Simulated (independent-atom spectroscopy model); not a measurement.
**Microprobe k-ratios of ScGe**

Material: ScGe, density 5.106 g/cm³ (from a DFT-relaxed cell). Simulated microprobe data: single-scattering Monte Carlo (8000 tracks, Dirac elastic cross sections, Joy-Luo stopping), k-ratios against notional pure-element standards, absorption on the way out, no fluorescence or Coster-Kronig feeding. H to Be give no line.

Beam 10 keV at normal incidence, take-off angle 52.5°.

| line | mass share (%) | k-ratio | k / mass fraction | escaping fraction | mean depth (nm) |
| --- | --- | --- | --- | --- | --- |
| Sc Kα | 38.2 | 0.404 | 1.06 | 0.97 | 130 |
| Ge Lα | 61.8 | 0.546 | 0.88 | 0.80 | 180 |

Run: 0.53 s of CPU time on 1 thread of Intel(R) Xeon(R) Processor @ 2.60GHz (shared host), peak memory 0.87 GiB. The time includes the standards where they had not yet been cached.
